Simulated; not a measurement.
Theory: DFT PBE, scalar-relativistic, plane waves, PAW. Settings: cutoff 420 eV, Γ-centred meshes spaced at most about 0.3 Å⁻¹, and about 0.25 Å⁻¹ or finer for metals (2π included), Gaussian smearing. No spin polarisation.

Temperature and zero-point effects are left out.

Compare these two cells of RbZrO₂, each relaxed at this level.

A.

```
CELL_PARAMETERS angstrom
3.28651 0.00000 0.00000
-1.64326 2.84621 0.00000
0.00000 0.00000 13.35812
ATOMIC_POSITIONS crystal
Rb 0.33333 0.66667 0.33887
Rb 0.66667 0.33333 0.83887
Zr 0.66667 0.33333 0.09737
Zr 0.33333 0.66667 0.59737
O 0.00000 0.00000 0.18578
O 0.33333 0.66667 0.00816
O 0.00000 0.00000 0.68578
O 0.66667 0.33333 0.50816
```

B.

```
CELL_PARAMETERS angstrom
3.26373 0.00000 0.00000
-1.63186 2.82647 0.00000
0.00000 0.00000 6.79222
ATOMIC_POSITIONS crystal
Rb 0.00000 0.00000 0.50000
Zr 0.00000 0.00000 0.00000
O 0.33333 0.66667 0.17997
O 0.66667 0.33333 0.82003
```

**Question.** Which form is favoured at zero pressure, and by what margin per atom?

**Answer.** A is lower, by 50 meV/atom. A has space group P6_3mc (No. 186), 15.6 Å³/atom and no gap on its mesh; B has space group P-3m1 (No. 164), 15.7 Å³/atom and no gap. In A, Rb has 6 O at 2.79–2.95 Å, 6 Rb at 3.29 Å, 1 Zr at 3.45 Å and 3 Zr at 3.74 Å; around Zr lie 6 O at 2.23–2.24 Å, 6 Zr at 3.29 Å, 1 Rb at 3.45 Å and 3 Rb at 3.74 Å; O on its first site has 3 Zr at 2.23 Å and 3 Rb at 2.79 Å; 1 more site not described. In B, around Rb lie 6 O at 2.88 Å, 6 Rb at 3.26 Å and 2 Zr at 3.40 Å; Zr has 6 O at 2.25 Å, 6 Zr at 3.26 Å and 2 Rb at 3.40 Å; O has 3 Zr at 2.25 Å and 3 Rb at 2.88 Å. Both come from invented guesses.

In P-3m1 an odd number of electrons in the primitive cell allows no gap without spin; a larger cell or a magnetic state could open one. A magnetic state wasn't ruled out in cells without spin, among them P-3m1. Cells relaxed within their symmetry can be saddle points.
